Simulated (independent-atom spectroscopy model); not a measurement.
Model calculation of the specular X-ray reflectivity by Parratt recursion with Névot-Croce roughness and Henke factors; no beam divergence or background; θ is the grazing angle of incidence, not 2θ. Photon energy 6930.3 eV (λ = 1.7890 Å).

Q: A film of BN lies on Al₂O₃ (density 3.95 g/cm³, roughness 0.67 nm). What thickness, density and surface roughness give this curve?

```
θ (°)  log₁₀ R
 0.08     0.00
 0.11     0.00
 0.14     0.00
 0.17     0.00
  0.2     0.00
 0.23    -0.01
 0.26    -0.10
 0.29    -0.03
 0.32    -0.10
 0.35    -0.60
 0.38    -1.00
 0.41    -2.05
 0.44    -1.87
 0.47    -1.58
  0.5    -1.86
 0.53    -3.01
 0.56    -2.57
 0.59    -2.14
 0.62    -2.30
 0.65    -3.12
 0.68    -3.41
 0.71    -2.64
 0.74    -2.62
 0.77    -3.12
  0.8    -5.24
 0.83    -3.18
 0.86    -2.95
 0.89    -3.19
 0.92    -4.27
 0.95    -3.90
 0.98    -3.32
 1.01    -3.34
 1.04    -3.87
 1.07    -5.42
  1.1    -3.80
 1.13    -3.58
 1.16    -3.81
 1.19    -4.87
 1.22    -4.51
 1.25    -3.91
```

A: The curve was made with thickness 37 nm, density 2 g/cm³ and roughness 0.53 nm. In a fit the fringe spacing fixes the thickness, the fringe contrast the density (the film is lighter than the substrate, whose critical angle can dominate), and the decay at high angle the roughness. Three successive clear minima on this grid, from 0.92° to 1.19°, give λ/(2Δsin θ) ≈ 38 nm without a refraction correction.
